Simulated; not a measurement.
ZrCl4:
```cif
data_Cl8Zr2
_chemical_formula_sum 'Zr2 Cl8'
_space_group_name_H-M_alt 'P 1'
_space_group_IT_number 1
_cell_length_a 6.14406
_cell_length_b 7.14622
_cell_length_c 6.07485
_cell_angle_alpha 90.000
_cell_angle_beta 109.183
_cell_angle_gamma 90.000
loop_
_space_group_symop_operation_xyz
  'x, y, z'
loop_
_atom_site_label
_atom_site_type_symbol
_atom_site_fract_x
_atom_site_fract_y
_atom_site_fract_z
_atom_site_occupancy
Zr1 Zr 0.00000 0.83110 0.75000 1
Zr2 Zr 0.00000 0.16890 0.25000 1
Cl1 Cl 0.73711 0.37299 0.00951 1
Cl2 Cl 0.26289 0.62701 0.99049 1
Cl3 Cl 0.26289 0.37299 0.49049 1
Cl4 Cl 0.73711 0.62701 0.50951 1
Cl5 Cl 0.23458 0.88938 0.49596 1
Cl6 Cl 0.76542 0.11062 0.50404 1
Cl7 Cl 0.76542 0.88938 0.00404 1
Cl8 Cl 0.23458 0.11062 0.99596 1
```

Relaxed with LDA.

### Question
Give the optical modes at the zone centre with their infrared activity from DFPT, LDA in a plane-wave PAW code.

### Answer
Transverse frequencies, without the LO–TO term; a row sums one degenerate level.

```csv
ω (cm⁻¹),degeneracy,IR ((D/Å)²/amu),activity,symmetry
44,1,0.00,IR-inactive,Bg
49,1,0.28,IR,Bu
78,1,0.00,IR-inactive,Bg
79,1,0.00,IR-inactive,Ag
83,1,0.01,IR,Au
89,1,1.13,IR,Bu
90,1,0.00,IR-inactive,Bg
92,1,0.00,IR-inactive,Ag
105,1,0.00,IR-inactive,Bg
115,1,2.77,IR,Bu
119,1,0.60,IR,Au
128,1,0.00,IR-inactive,Ag
134,1,0.00,IR-inactive,Ag
140,1,0.00,IR-inactive,Bg
149,1,0.10,IR,Au
197,1,4.58,IR,Bu
211,1,0.00,IR-inactive,Bg
228,1,0.00,IR-inactive,Ag
229,1,1.72,IR,Au
287,1,0.00,IR-inactive,Ag
292,1,14.11,IR,Bu
295,1,5.56,IR,Au
311,1,0.00,IR-inactive,Bg
383,1,8.42,IR,Au
395,1,0.00,IR-inactive,Bg
398,1,12.47,IR,Bu
404,1,0.00,IR-inactive,Ag
```

### Question
How high does the top mode go among those that the LO–TO term moves?

### Answer
418 cm⁻¹ for q along x, 412 cm⁻¹ for q along y, 422 cm⁻¹ for q along z.

Space group P2/c. The workflow started from a Materials Project entry (that database holds measured and hypothetical structures alike); the Crystallography Open Database files this formula in space group No. 13, but the cells were not matched. Whether it is the stable phase at ambient conditions was not checked. The LDA relaxation kept the symmetry of its start; phonons on a q-mesh show no instability. No spin polarisation was allowed. A crystal of weakly bound chains computed without a dispersion correction: the cell and the soft elastic constants depend strongly on that.

Potentials: the later of the program's two PAW sets.
